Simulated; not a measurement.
Values for one crystal, relaxed and computed with plane-wave PAW r²SCAN; other levels are named.

```yaml
volume_per_atom: 20.13 Å³
electronic_character: metallic (no gap)
Gap with spin–orbit coupling: none (metallic)
Bulk modulus (Birch–Murnaghan fit): 132 GPa
mechanical_stability: stable (all eigenvalues of C positive)
Pressure derivative B′: 5.2
Elastic constants (relaxed ions, GPa): C11 = 137, C12 = 131, C44 = 31.6
```

Q: Which compound is it?
A. TePt, CsCl type
B. SiGe, CsCl type
C. NaPt3O4, Pm-3n (Na on 2a, Pt on 6c, O on 8e)
D. CdTe, rock salt

A: A, TePt, CsCl type

Space group Pm-3m (CsCl type). The start of the workflow was typed in or built on a structure type; neither database checked (COD, Materials Project) lists it. COD files the formula under space group No. 166, 194, so this cell is another polymorph or a model. Whether it is the stable phase at ambient conditions was not checked. Symmetry was held in the r²SCAN relaxation; its stability against distortions is not shown here. No spin polarisation was allowed. Its formation energy is positive at this level, so the cell may be metastable or incomplete. As this level gives no gap, shear constants depend on the k-mesh and smearing (Fermi–Dirac, 0.1 eV here). Spin–orbit coupling is left out wherever it is not named.

Potentials: the earlier of the program's two PAW sets. The files were generated under PBE; for other functionals the program regenerates the frozen cores, and for LDA and PBEsol the local potential too.
